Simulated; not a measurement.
Ni2Si (Co2Si type, space group Pnma)

```
Ni2Si
1.0
    5.02104     0.00000     0.00000
    0.00000     3.73092     0.00000
    0.00000     0.00000     7.07625
Ni Si
8 4
Direct
  0.54061   0.25000   0.79603
  0.04061   0.25000   0.70397
  0.45939   0.75000   0.20397
  0.95939   0.75000   0.29603
  0.16949   0.25000   0.06035
  0.66949   0.25000   0.43965
  0.83051   0.75000   0.93965
  0.33051   0.75000   0.56035
  0.71303   0.25000   0.11460
  0.21303   0.25000   0.38540
  0.28697   0.75000   0.88540
  0.78697   0.75000   0.61460
```

The slice is a (001) plane (indices of the conventional cell) through the point (0.787, 0.750, 0.615) (fractional), spanned by u = [010] and v = [100] in vectors of this cell: u (3.73 Å) and v (5.02 Å, at 90° to u). It covers one period; positions are fractions (u, v).

These are PBE (plane waves to 420 eV, PAW, scalar-relativistic) values and carry that method's errors. k mesh 8×10×6. Inside the PAW spheres the values are not all-electron values, and peaks at nuclei hang on which shells count as valence. Ni2Si is run without spin polarisation. Ni2Si was relaxed with its symmetry unable to fall. Relaxed Ni2Si has the space group of a phase filed in the COD or a table of measured cells, and wasn't matched to it further. The PAW data are the program's earlier set.

Three fields on this plane, each scaled to ten steps between its own extremes (0 low, 9 high; the total valence density on a logarithmic scale, the potential cut 8 eV below its top; x marks points blanked near nuclei; v = 0 in the bottom row):

Map A
```
|xxxx96322369xxx|
|xxxx85211258xxx|
|xxx9742112479xx|
|998753211235789|
|444432111123444|
|xx012211112210x|
|xxxx01100110xxx|
|xxxx01111110xxx|
|xxxx01111110xxx|
|xxxx02222220xxx|
|xxxx12111121xxx|
|xxx1210xx0121xx|
|001210xxxx01210|
|22220xxxxxx0222|
|55431xxxxxx1345|
|77752xxxxxx2577|
|xxx851xxxx158xx|
|xxxx83100138xxx|
|xxxx96311369xxx|
|xxxxx743347xxxx|
```

Map B
```
|xxxx05777750xxx|
|xxxx26666662xxx|
|xxx0566666650xx|
|001577766777510|
|124788777788742|
|xx058888888850x|
|xxxx68999986xxx|
|xxxx58999985xxx|
|xxxx48999984xxx|
|xxxx48888874xxx|
|xxxx57666675xxx|
|xxx4652xx2564xx|
|235650xxxx05653|
|66774xxxxxx4776|
|55663xxxxxx3665|
|00143xxxxxx3410|
|xxx020xxxx020xx|
|xxxx13300331xxx|
|xxxx04666640xxx|
|xxxxx577774xxxx|
```

Map C
```
|xxxx86544568xxx|
|xxxx76544567xxx|
|xxx7654444567xx|
|987644444444678|
|997533333333579|
|xx953211112359x|
|xxxx41100014xxx|
|xxxx52000025xxx|
|xxxx62100126xxx|
|xxxx63222236xxx|
|xxxx64455446xxx|
|xxx7568xx8657xx|
|765569xxxx96556|
|33347xxxxxx7433|
|44457xxxxxx7544|
|66668xxxxxx8666|
|xxx889xxxx988xx|
|xxxx88899888xxx|
|xxxx87655678xxx|
|xxxxx654456xxxx|
```

Task: Assign the maps to these fields: electron localisation function (ELF); valence electron density; electrostatic potential energy of an electron, from the cell's mean.

Result: A is the electron localisation function (ELF); B is the electrostatic potential energy of an electron, from the cell's mean; C is the valence electron density.
